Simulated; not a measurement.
Calculated quadrupolar parameters for Bi2S3

The cell is a Materials Project structure (computed, not necessarily an observed phase).

Space group Pnma (No. 62); a = 11.5936, b = 3.9978, c = 11.1606 Å.

```csv
site,Wyckoff,site symmetry,x,y,z
Bi1,4c,.m.,0.0176,0.2500,0.3263
Bi5,4c,.m.,0.1565,0.7500,0.0326
S9,4c,.m.,0.4518,0.7500,0.3712
S13,4c,.m.,0.1216,0.7500,0.4436
S17,4c,.m.,0.7106,0.2500,0.3087
```

One atom of each set is listed.

Computed with an electronic-structure code: DFT, PBE, plane waves and PAW, scalar-relativistic, 420 eV cutoff, Γ-centred 3×7×3 k-points, Fermi–Dirac smearing 0.02 eV.

V_zz is the principal component of the electric field gradient with the largest magnitude, η = (V_xx − V_yy)/V_zz and C_Q = eQV_zz/h.

209Bi: I = 9/2, Q = -516.0 mb; ³³S: I = 3/2, Q = -69.40 mb. Nuclear quadrupole moments: year-2017 set (Pyykkö).

```csv
site,atoms,first shell,"V_xx, V_yy, V_zz (10²¹ V/m²)",η,C_Q (MHz)
Bi1,4,6 S at 2.68–3.07 Å,"1.18, 9.82, -11.00",0.79,137
Bi5,4,5 S at 2.60–2.97 Å; also 2 S at 3.41 Å,"9.70, 12.16, -21.9",0.11,273
S9,4,5 Bi at 2.60–3.07 Å,"-0.46, -4.46, 4.92",0.82,-8.26
S13,4,5 Bi at 2.68–3.41 Å,"3.38, 5.92, -9.30",0.27,15.6
S17,4,3 Bi at 2.70–2.74 Å,"0.98, 2.26, -3.24",0.40,5.44
```

At S17 V_zz stands upright on the plane through its three neighbours (within 1°).

Spin–orbit coupling is left out, which by the program's warning shifts gradients at and beside heavy atoms such as Bi by some per cent, and by up to a factor of two.

The run took 1.7 min of wall time (2.5 min of CPU time) and 1.4 GiB at its peak, on 2 threads of Intel Xeon Processor @ 2.50GHz (Skylake/Cascade Lake) (x86_64; 62 cores open to the job, memory cap 5.0 GiB, no GPU), a shared host with a load of 0.9 a core.
